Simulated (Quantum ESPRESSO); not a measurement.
```cif
data_Cd2STe
_chemical_formula_sum 'S1 Cd2 Te1'
_space_group_name_H-M_alt 'P3m1'
_space_group_IT_number 156
_space_group_name_Hall 'P 3 -2"'
_cell_length_a 4.34811
_cell_length_b 4.34811
_cell_length_c 7.13971
_cell_angle_alpha 90.000
_cell_angle_beta 90.000
_cell_angle_gamma 120.000
loop_
_atom_site_label
_atom_site_type_symbol
_atom_site_symmetry_multiplicity
_atom_site_Wyckoff_symbol
_atom_site_fract_x
_atom_site_fract_y
_atom_site_fract_z
_atom_site_occupancy
S1 S 1 a 0.00000 0.00000 0.11976 1
Cd1 Cd 1 a 0.00000 0.00000 0.47206 1
Cd2 Cd 1 b 0.33333 0.66667 0.02518 1
Te1 Te 1 b 0.33333 0.66667 0.63100 1
```

Cell and atoms were relaxed with PBEsol from Materials Project entry mp-1226950, within its symmetry.

Problem. What does norm-conserving PBE (stringent potentials; Quantum ESPRESSO, 120 Ry, without SOC) give for the electronic structure near the Fermi level?

Solution. The PBE gap is direct, 0.10 eV at Γ. Without spin-orbit coupling, band edges of such heavy elements can be off by tenths of an eV. So small a PBE gap in heavy elements may be inverted, where one-shot corrections to single bands mislead.

The structure is a Materials Project entry; no match was found in the copy of COD used, and its stability was not checked.
